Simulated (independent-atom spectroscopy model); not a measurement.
## X-ray reflectivity of SiC / Bi₂Se₃ / InSb / LiNbO₃ / Si

Simulated: specular X-ray reflectivity by Parratt recursion with Névot-Croce roughness and Henke factors; no beam divergence or background; θ is the grazing angle of incidence, not 2θ. Photon energy 8047.8 eV; layers from the top.

| layer | density (g/cm³) | thickness (nm) | roughness of its top (nm) |
| --- | --- | --- | --- |
| SiC | 3.11 | 38 | 0.29 |
| Bi₂Se₃ | 5.97 | 3.65 | 0.29 |
| InSb | 5.35 | 7.73 | 0.25 |
| LiNbO₃ | 4 | 12.2 | 0.78 |
| Si | 2.33 | substrate | 0.74 |

(θ (°), log₁₀ R): (0.070, 0.00), (0.090, -0.01), (0.110, -0.01), (0.130, -0.01), (0.150, -0.01), (0.170, -0.01), (0.190, -0.02), (0.210, -0.02), (0.230, -0.03), (0.250, -0.05), (0.270, -0.58), (0.290, -0.27), (0.310, -0.87), (0.330, -1.27), (0.350, -0.86), (0.370, -1.04), (0.390, -2.42), (0.410, -1.43), (0.430, -1.34), (0.450, -1.94), (0.470, -2.35), (0.490, -2.44), (0.510, -2.52), (0.530, -1.94), (0.550, -1.97), (0.570, -2.63), (0.590, -3.30), (0.610, -2.59), (0.630, -2.41), (0.650, -2.33), (0.670, -2.57), (0.690, -4.11), (0.710, -2.83), (0.730, -2.42), (0.750, -2.59), (0.770, -3.34), (0.790, -3.49), (0.810, -3.25), (0.830, -3.32), (0.850, -3.04), (0.870, -2.95), (0.890, -3.34), (0.910, -4.25), (0.930, -3.48), (0.950, -3.27), (0.970, -3.29), (0.990, -3.34), (1.010, -3.67), (1.030, -4.76), (1.050, -3.56), (1.070, -3.23), (1.090, -3.39), (1.110, -4.07), (1.130, -4.24), (1.150, -3.87), (1.170, -3.87), (1.190, -3.77), (1.210, -3.68), (1.230, -3.95), (1.250, -4.71)

The reflectivity stays below one half from 0.31° on. Away from its ends the grid shows 11 minima deeper than 0.02 in log₁₀ R, and log₁₀ R is -4.7 at 1.25°. Above the critical angle this step would barely resolve the fastest fringes.
